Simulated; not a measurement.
# From formation energies to a reaction energy: NaB5

The calculation used an electronic-structure code, DFT PBE, scalar-relativistic, plane waves, PAW. All cells share a 420 eV cutoff and Γ-centred k meshes spaced at most about 0.3 Å⁻¹ (about 0.25 or finer for metals, 2π included). No spin polarisation.

The zero of energy is the elements' standard structures at the same level; no fitted shifts are applied.

All energies are static (0 K, no zero-point motion).

A trial structure of NaB5 (reached from: MgPt5 type (P1), changed on relaxing; relaxed: space group Immm (No. 71), a = 2.437 Å, b = 5.698 Å, c = 7.440 Å) has a formation energy of 0.475 eV/atom. It holds B–B bonds in all directions (shortest 1.72 Å). At its composition the lowest mixture among the elements and 3 reference phases computed alike (others may be missing) consists of these:

```
        phase             source  ΔE_f (eV/atom)
   Na (solid)            element          -0.001
Na3B20 (Cmmm)  Materials Project          -0.060
```

The lowest database cell of Na (-0.001) lies slightly below the reference, hence the non-zero entry.

Question: Write the balanced decomposition and find its energy per atom, per formula unit and per mole of formula units.

Answer: Balancing Na and B gives 4 NaB5 → Na + Na3B20. The left side holds 24 atoms, and the products take 1/24 (Na) and 23/24 (Na3B20) of them. The mixture therefore lies at 1/24 × (-0.001) + 23/24 × (-0.060) = -0.058 eV/atom. The reaction energy is -0.058 − (0.475) = -0.533 eV/atom. Times 6 atoms that is -3.198 eV per NaB5, and times 96.485 it is -309 kJ per mole of NaB5. Decomposition is downhill, so the trial structure is unstable against this mixture.
